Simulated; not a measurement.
The relaxed structure here is a generated cell of TaSi2: the first start was made by placing the elements on the sites of a structure type, and the end was not matched to a known phase here, so it may be hypothetical. Known forms of TaSi2 include space group No. 181.

A relaxed structure of TaSi2. Space group Pn-3m (No. 224), AFLOW prototype A2B_cP6_224_b_a (C3, as in Cu2O). These are PBEsol (plane waves to 420 eV, PAW, scalar-relativistic) values and carry that method's errors.

```cif
data_Si4Ta2
_chemical_formula_sum 'Si4 Ta2'
_space_group_name_H-M_alt 'P 1'
_space_group_IT_number 1
_cell_length_a 5.59105
_cell_length_b 5.59105
_cell_length_c 5.59105
_cell_angle_alpha 90.000
_cell_angle_beta 90.000
_cell_angle_gamma 90.000
loop_
_space_group_symop_operation_xyz
  'x, y, z'
loop_
_atom_site_label
_atom_site_type_symbol
_atom_site_fract_x
_atom_site_fract_y
_atom_site_fract_z
_atom_site_occupancy
Si1 Si 0.75000 0.75000 0.75000 1
Si2 Si 0.75000 0.25000 0.25000 1
Si3 Si 0.25000 0.75000 0.25000 1
Si4 Si 0.25000 0.25000 0.75000 1
Ta1 Ta 0.00000 0.00000 0.00000 1
Ta2 Ta 0.50000 0.50000 0.50000 1
```

Volume per atom: 29.13 Å³
Density: 4.51 g/cm³
Band gap: zero (metallic)
Density of states at the Fermi level: about 0.78 states/eV/atom (0.05 eV Fermi–Dirac broadening, 9×9×9 k-mesh)
Shortest distances: Si–Ta 2.42 Å
k-mesh: 9×9×9

No spin polarisation in the result.

The run could not lose the symmetry of its start: the end is stationary, and may be a saddle point rather than a minimum.

All atoms sit on sites fixed by symmetry, so only the cell could relax.
